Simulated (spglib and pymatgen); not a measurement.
KMgF3 in Pm-3m

Space group Pm-3m (No. 221); a = b = c = 3.9785 Å, α = β = γ = 90.00°

```csv
atom,site,symmetry,x,y,z
K,1b,m-3m,0.5000,0.5000,0.5000
Mg,1a,m-3m,0.0000,0.0000,0.0000
F,3d,4/mm.m,0.0000,0.0000,0.5000
```

All K atoms are moved by 0.15 Å along [100], the rest is kept.

Problem. What space group results, and how do the sites split?

Solution. Tetragonal, point group 4mm (order 8, from 48), Pearson symbol tP5. Geometry alone; nothing is said of energy. Sites in one of the equivalent settings:

Space group P4mm (No. 99); a = b = c = 3.9785 Å, α = β = γ = 90.00°

```tsv
atom	site	symmetry	x	y	z
K	1b	4mm	0.5000	0.5000	0.5377
Mg	1a	4mm	0.0000	0.0000	0.0000
F	2c	2mm.	0.0000	0.5000	0.0000
F	1a	4mm	0.0000	0.0000	0.5000
```

The structure is the DFT-relaxed one (GGA, GGA+U or r2SCAN) of Materials Project entry mp-3448. Analysis: spglib and pymatgen, 0.01 Å.
